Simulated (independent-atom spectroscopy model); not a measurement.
# LaB₄: microprobe k-ratios

Material: LaB₄, density 5.393 g/cm³ (from a DFT-relaxed cell). Simulated microprobe data: single-scattering Monte Carlo (8000 tracks, Dirac elastic cross sections, Joy-Luo stopping), k-ratios against notional pure-element standards, absorption on the way out, no fluorescence or Coster-Kronig feeding. H to Be give no line. Absorption of lines under 1 keV comes from tables that are poor there, so their k-ratios are uncertain by tens of per cent; lines near an edge of the matrix are ill-defined too.

Input settings:

```yaml
task: "epma"
elements: ["La", "B"]
counts: [1, 4]
density: 5.393   # g/cm^3
beam_energy: 20.0   # keV
take_off_angle: 40   # deg
```

Beam 20 keV at normal incidence, take-off angle 40°.

| line | mass share (%) | k-ratio | k / mass fraction | escaping fraction | mean depth (nm) |
| --- | --- | --- | --- | --- | --- |
| La Lα | 76.3 | 0.703 | 0.92 | 0.91 | 470 |
| B Kα | 23.7 | 0.489 | 2.06 | 0.26 | 590 |

Run: 1.1 s of CPU time on 1 thread of Intel(R) Xeon(R) Processor @ 2.60GHz (shared host), peak memory 0.87 GiB. The time includes the standards where they had not yet been cached.
